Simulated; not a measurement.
MgSe (zinc blende, F-43m), PBE (plane waves, PAW). The conduction-band minimum lies at Γ, with 1 equivalent valley. Second derivatives d²E/dk² of the lowest band at one valley (eV·Å²), along Cartesian directions:

```csv
direction,d²E/dk²
[100],40.03
[010],40.03
[001],40.03
[110],40.02
[101],40.02
[011],40.02
```

Find the principal effective masses, the density-of-states mass and the conductivity mass.

Off-diagonal terms follow from H_xy = H[110] − (H_xx + H_yy)/2, and m*/mₑ = 7.620 eV·Å² over each eigenvalue: 0.19, 0.19, 0.19. One valley's DOS mass (m₁m₂m₃)^(1/3) = 0.19, conductivity mass 3/(Σ 1/mᵢ) = 0.19 mₑ.

What effective density of states Nc follows at 300 K for parabolic valleys?

Nc = 2.509e19 × 1 × (0.19)^(3/2) ≈ 2.1e18 cm⁻³.

With the computed static dielectric constant 7.30 (mean of the diagonal), estimate a hydrogenic donor's binding energy and radius.

E = 13.606 eV × 0.19/7.30² ≈ 49 meV; a = 0.529 Å × ε/m* ≈ 20 Å. Semilocal masses tend to be too small where the gap is.

With ε∞ = 4.67 and ω_LO = 327 cm⁻¹, what Fröhlich coupling constant follows?

α = (1/ε∞ − 1/ε0) √(m* × 13.606 eV/ħω_LO) = 0.62.

A made-up cell: these elements were put on the sites of a structure type; the Crystallography Open Database copy checked does not list it. COD files the formula under space group No. 225, so this cell is another polymorph or a model. Whether it is the stable phase at ambient conditions was not checked. Symmetry was held in the PBE relaxation; phonons on a q-mesh show no instability. Spin–orbit coupling is left out wherever it is not named.

Potentials: the later of the program's two PAW sets.
